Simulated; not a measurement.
Phonons of a relaxed structure of Sb by density-functional perturbation theory (low response-accuracy setting, no LO–TO term) at Γ and zone-boundary points with q components 0 or ½ of the primitive reciprocal vectors. Method: r2SCAN (plane waves to 500 eV, PAW, scalar-relativistic). Γ-centred k-mesh 10×10×10, Fermi–Dirac smearing 0.05 eV. The values are rounded to 5 cm⁻¹; in metals and narrow-gap cells they move by 10 % and more with mesh and smearing.

```
CELL_PARAMETERS angstrom
      2.17052     1.25315     3.87073
     -2.17052     1.25315     3.87073
      0.00000    -2.50630     3.87073
ATOMIC_POSITIONS crystal
  Sb 0.23139 0.23139 0.23139
  Sb 0.76861 0.76861 0.76861
```

Space group R-3m (No. 166), AFLOW prototype A_hR2_166_c (A7, as in As).

| q | wavenumbers (cm⁻¹; i marks imaginary) |
|---|---|
| Γ | 0 (×3), 115 (×2), 160 |
| L (½, 0, 0) | 70, 75, 85, 140, 145, 160 |
| F (½, ½, 0) | 50, 55, 70, 115, 125, 145 |
| T (½, ½, ½) | 50 (×2), 65, 150 (×2), 170 |

No instability shows at these points (nothing beyond 15i cm⁻¹, the threshold used here). Other wavevectors were not sampled, so this does not prove stability.

No spin polarisation in the result.
